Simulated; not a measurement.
Input:

Input:
```yaml
crystal:
  lattice:
    - [6.862382408, 0.0, 0.0]
    - [0.0, 3.7747043244, 0.0]
    - [0.0, 0.0, 5.2258127461]
  atoms:
    - { symbol: Hf, position: [0.6754652144, 0.25, 0.3739483761] }
    - { symbol: Hf, position: [0.3245347856, 0.75, 0.6260516239] }
    - { symbol: Hf, position: [0.8245347856, 0.75, 0.8739483761] }
    - { symbol: Hf, position: [0.1754652144, 0.25, 0.1260516239] }
    - { symbol: Si, position: [0.5430065817, 0.25, 0.860961265] }
    - { symbol: Si, position: [0.4569934183, 0.75, 0.139038735] }
    - { symbol: Si, position: [0.9569934183, 0.75, 0.360961265] }
    - { symbol: Si, position: [0.0430065817, 0.25, 0.639038735] }
kpoints:
  mp_grid: { grid: [6, 11, 8] }
  band_path:
    path:
      - [[0.0, 0.0, 0.0], [0.5, 0.0, 0.0], [0.5, 0.5, 0.0], [0.0, 0.5, 0.0], [0.0, 0.0, 0.0], [0.0, 0.0, 0.5], [0.5, 0.0, 0.5], [0.5, 0.5, 0.5], [0.0, 0.5, 0.5], [0.0, 0.0, 0.5]]  # Γ-X-S-Y-Γ-Z-U-R-T-Z
      - [[0.5, 0.0, 0.0], [0.5, 0.0, 0.5]]  # X-U
      - [[0.0, 0.5, 0.0], [0.0, 0.5, 0.5]]  # Y-T
      - [[0.5, 0.5, 0.0], [0.5, 0.5, 0.5]]  # S-R
    npoints: 9
hamiltonian:
  xc: r2scan
  pseudopotentials: { kind: paw }
scf:
  n_extra_bands: 16
  convergence: { dr2_threshold: 0.0000000001 }
  occupations: { method: gaussian, width: 0.05 }
checkpoint: { write: metal.run }
output:
  forces: true
  stress: true
  eigenvalues: true
  cutoff_correction: 700 eV
  dos:
    e_range: [-15.0, 12.0]
    de: 0.05
    nscf_kmesh: { grid: [9, 17, 12] }
    projected: { site_lists: { cell: [Hf, Si] } }
```

Output (shortened):

```
Pseudopotential: Hf, paw, valence charge 26
Pseudopotential: Si, paw, valence charge 4
Functional definition: r2SCAN
Crystal: 8 atoms, lattice volume = 135.367 Å³
Basis set: ecut = 500 eV, 3439 PW (Γ), exchange–correlation on 216×120×160 points (64 copies of the dense FFT grid, shifted against one another)
Bands: 76, of which v1, the nominal top of the filled ones, is band 60 counted from 1 (59 counted from 0)
Symmetry: 8 space group operations
Space group: Pnma (ITA 62), of the structure as read, at distance tolerance 5.1e-5 Å
k-points: 120 of 528
SCF iter   1: F=—  HF=-65495.316428 eV  |F-HF|=—  |Δ(HF+E_count)|=         —  Δρ=7.96e-3  dr2=1.17e-1  dr2_τ=1.30e-1  ethr=1.77e-3  ⟨swp⟩=5.4  Hψ=31816  notcnv=0  defer=102
preconditioner: auto → Kerker (q_TF=auto, 2.674 Å⁻¹)
SCF iter   2: F=—  HF=-65495.380450 eV  |F-HF|=—  |Δ(HF+E_count)|=   6.40e-2  Δρ=3.50e-3  dr2=1.80e-2  dr2_τ=3.93e-3  ethr=9.76e-5  ⟨swp⟩=2.1  Hψ=18525  notcnv=0  defer=1182
SCF iter   3: F=—  HF=-65495.374692 eV  |F-HF|=—  |Δ(HF+E_count)|=   5.76e-3  Δρ=2.72e-3  dr2=1.14e-2  dr2_τ=1.89e-4  ethr=1.50e-5  ⟨swp⟩=2.0  Hψ=11445  notcnv=0  defer=1182
SCF iter   4: F=—  HF=-65495.373932 eV  |F-HF|=—  |Δ(HF+E_count)|=   7.60e-4  Δρ=6.73e-4  dr2=8.32e-4  dr2_τ=4.93e-5  ethr=9.51e-6  ⟨swp⟩=2.0  Hψ=10389  notcnv=0  defer=1182
SCF iter   5: F=—  HF=-65495.373806 eV  |F-HF|=—  |Δ(HF+E_count)|=   1.26e-4  Δρ=1.03e-4  dr2=2.65e-5  dr2_τ=2.11e-6  ethr=6.93e-7  ⟨swp⟩=2.0  Hψ=10559  notcnv=0  defer=1182
SCF iter   6: F=—  HF=-65495.373804 eV  |F-HF|=—  |Δ(HF+E_count)|=   1.90e-6  Δρ=2.66e-5  dr2=1.58e-6  dr2_τ=1.10e-7  ethr=2.21e-8  ⟨swp⟩=2.0  Hψ=14287  notcnv=0  defer=1182
SCF iter   7: F=—  HF=-65495.373802 eV  |F-HF|=—  |Δ(HF+E_count)|=   1.98e-6  Δρ=8.88e-6  dr2=1.54e-7  dr2_τ=3.56e-9  ethr=1.32e-9  ⟨swp⟩=2.0  Hψ=15139  notcnv=0  defer=1182
SCF iter   8: F=—  HF=-65495.373802 eV  |F-HF|=—  |Δ(HF+E_count)|=   2.29e-8  Δρ=2.85e-6  dr2=1.38e-8  dr2_τ=1.05e-9  ethr=1.28e-10  ⟨swp⟩=2.0  Hψ=15139  notcnv=0  defer=1182
SCF iter  10: F=-65495.373802 eV  HF=-65495.373802 eV  |F-HF|=7.28e-12  |Δ(HF+E_count)|=  1.89e-10  Δρ=1.60e-7  dr2=3.05e-11  dr2_τ=9.06e-13  ethr=1.00e-12  ⟨swp⟩=9.8  Hψ=41829  notcnv=0
SCF 1 converged in 10 iterations: F = -65495.373802 eV  dr2 = 3.05e-11
NSCF: frozen V_eff on 112 k-points
NSCF: frozen V_eff on 315 k-points
SCF converged after 10 iterations
Free energy (F): -65495.373802 eV
Harris-Foulkes:  -65495.373802 eV  (|F-HF|=7.28e-12)
Internal energy: -65495.371762 eV  (E = F + TS)
E sigma→0 (E₀):  -65495.372782 eV
Entropy (-TS):   -0.002040 eV (-0.255 meV/atom)
Estimated correction to a cutoff of 700 eV: -0.005271 eV
Fermi energy:    17.741136 eV
--- Per-component energies (eV) ---
  E_band       = 33.933029
  E_kinetic    = 1870.792704
  E_local      = -23107.576963  (includes V_loc(G=0)·N_el)
  E_nonlocal   = -4896.757990
  E_hartree    = 10901.763278
  E_xc         = -1346.450463
  E_vxc        = -1383.237596  (∫ρ·V_xc dr)
  E_paw        = -29884.145038  (= ΣΔE_a)
  E_vpaw       = 5681.060647  (= ΣTr[D̂ρ^β])
  E_aug_tail   = 0.000013  (compensation charges beyond the density's cutoff)
  E_vtau       = 66.125433  (kinetic-family band-sum trace: ∫τ·v_τ [+ j·A + Jᵃ·Aᵃ] dr)
  E_ewald      = -19033.977659
  E_core_change = 0.980355  (= ΣΔE_core)
  E_smearing   = -0.002040  (= −TS)
  E_closure    =  0.000000  (closes the sum)
  Σ components = -65495.373802   (vs F -65495.373802, Δ=0.00e0)
  [band-id]    e_kinetic+e_local+e_nonlocal+2·e_hartree+e_vxc+e_vpaw+e_augmentation_tail+e_vtau = 33.932805   (vs E_band 33.933029, Δ=-2.24e-4)
--- Forces (eV/Å), atoms counted from 1 ---
  atom   1  Hf     0.00041988     0.00000000     0.00080347
  atom   2  Hf    -0.00041988     0.00000000    -0.00080347
  atom   3  Hf    -0.00041988     0.00000000     0.00080347
  atom   4  Hf     0.00041988     0.00000000    -0.00080347
  atom   5  Si     0.00142409     0.00000000    -0.00358838
  atom   6  Si    -0.00142409     0.00000000     0.00358838
  atom   7  Si    -0.00142409     0.00000000    -0.00358838
  atom   8  Si     0.00142409     0.00000000     0.00358838
  max |Σ_I F_I| component: 1.04e-17 eV/Å
--- Stress (GPa, compression-positive) ---
        0.002398       0.000000       0.000000
        0.000000       0.010591       0.000000
        0.000000       0.000000       0.001203
  P = ⅓ Tr σ = 0.0047 GPa (0.047 kbar)
--- Band table (eV; the first three rows and the last of 120) ---
  k-point 0: bands = ["-45.9001", "-45.8852", "-45.8775", "-45.8691", "-14.1280", "-14.1267", "-14.0908", "-14.0147", "-14.0021", "-13.9838", "-13.9296", "-13.8787", "-13.8258", "-13.8199", "-13.8193", "-13.7550", "4.9191", "5.6223", "5.6341", "5.6351", …
  k-point 1: bands = ["-45.8992", "-45.8845", "-45.8784", "-45.8697", "-14.1502", "-14.1058", "-14.0683", "-14.0293", "-14.0096", "-13.9661", "-13.9254", "-13.8839", "-13.8341", "-13.8235", "-13.8194", "-13.7613", "5.0063", "5.6216", "5.6335", "5.6344", …
  k-point 2: bands = ["-45.8969", "-45.8827", "-45.8809", "-45.8713", "-14.1615", "-14.0788", "-14.0679", "-14.0233", "-13.9950", "-13.9563", "-13.9135", "-13.8989", "-13.8571", "-13.8355", "-13.8180", "-13.7772", "5.2469", "5.6206", "5.6297", "5.6344", …
  k-point 119: bands = ["-45.8818", "-45.8818", "-45.8802", "-45.8802", "-14.1424", "-14.1424", "-14.1291", "-14.1291", "-13.9704", "-13.9704", "-13.9510", "-13.9510", "-13.8201", "-13.8201", "-13.8164", "-13.8164", "5.6310", "5.6310", "5.6329", "5.6329", …
```

Cost: around 8 core-minutes (rough) on shared cores.

The workflow started from a Materials Project entry (that database holds measured and hypothetical structures alike); the Crystallography Open Database files this formula in space group No. 62, but the cells were not matched. Whether it is the stable phase at ambient conditions was not checked. Symmetry was held in the r²SCAN relaxation; whether a distortion lowers the energy is not shown. The run is not spin-polarised. Spin–orbit coupling is left out wherever it is not named.

Potentials: the later of the program's two PAW sets.

The program is a plane-wave DFT code.
